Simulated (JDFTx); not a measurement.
CuSn(0001) slab cut from bulk CuSn (space group P6_3/mmc, indices of the conventional cell, lattice of the Materials Project entry mp-10598, not re-optimised): 7 atoms in 7 planes, a 1x1 cell of 14.83 Å² (|a| = 4.138, |b| = 4.138 Å), 7.5 Å between the outermost planes, Cu outermost, slab composition Cu4Sn3, cell height 23.5 Å, 6×6×1 k mesh, Fermi smearing 0.01 Ha, no spin polarisation. Whether this polymorph is the ambient one wasn't checked.

Level of theory: PBE, GBRV ultrasoft potentials, plane waves to 20/100 Ha; code: a modified build of JDFTx. Vacuum. The outer atoms relax from bulk positions, keeping the cell's symmetry; the lattice is not PBE's own optimum in this code, and that strain can shift the moves by a few hundredths of an ångström. Input:

```
lattice \
  7.8187984568 -3.9093992284 0.0000000000 \
  0.0000000000 6.7712781015 0.0000000000 \
  0.0000000000 0.0000000000 44.4085639287
coords-type Lattice
ion Cu 0.0000000000 0.0000000000 -0.1603002130 1
ion Cu 0.0000000000 0.0000000000 -0.0534334040 0
ion Cu 0.0000000000 0.0000000000 0.0534334040 0
ion Cu 0.0000000000 0.0000000000 0.1603002130 1
ion Sn 0.3333333330 0.6666666670 -0.1068668090 0
ion Sn 0.6666666670 0.3333333330 0.0000000000 0
ion Sn 0.3333333330 0.6666666670 0.1068668090 0
ion-species pseudo/cu_pbe_v1.2.upf
ion-species pseudo/sn_pbe_v1.4.upf
elec-cutoff 20 100
elec-ex-corr gga-PBE
coulomb-interaction Slab 001
coulomb-truncation-embed 0 0 0
kpoint-folding 6 6 1
elec-smearing Fermi 0.01
lcao-params 10
elec-n-bands 74
electronic-scf nIterations 100 energyDiffThreshold 1e-07
ionic-minimize nIterations 10 energyDiffThreshold 1e-5 knormThreshold 4e-4
dump-name vac.$VAR
dump End State Ecomponents EigStats BandEigs Forces ElecDensity IonicPositions Fillings Kpoints Dtot
```

Problem. How far do the free atoms of the upper face move along the normal, and how much energy is released?

Solution. Cu (atom 4) -0.09 Å (positive: outward). The free energy falls by 0.038 eV per cell, 20 mJ/m².
